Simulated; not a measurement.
BP:
```xyz
2
Lattice="0.0000 2.2620 2.2620 2.2620 0.0000 2.2620 2.2620 2.2620 0.0000" Properties=species:S:1:pos:R:3 pbc="T T T"
P      3.3930     3.3930     3.3930
B      0.0000     0.0000     0.0000
```

Relaxed with HSE06.

**Question.** Give charges and volumes of the independent atoms from Bader basins, HSE06 (plane waves, PAW).

**Answer.** 

```
atom  Bader charge (e)  Bader volume (Å³)
----  ----------------  -----------------
P1               -0.61               16.7
B2               +0.61                6.5
```

Space group F-43m (zinc blende). The cell was relaxed with HSE06 under the symmetry of its start.

Potentials: the later of the program's two PAW sets.
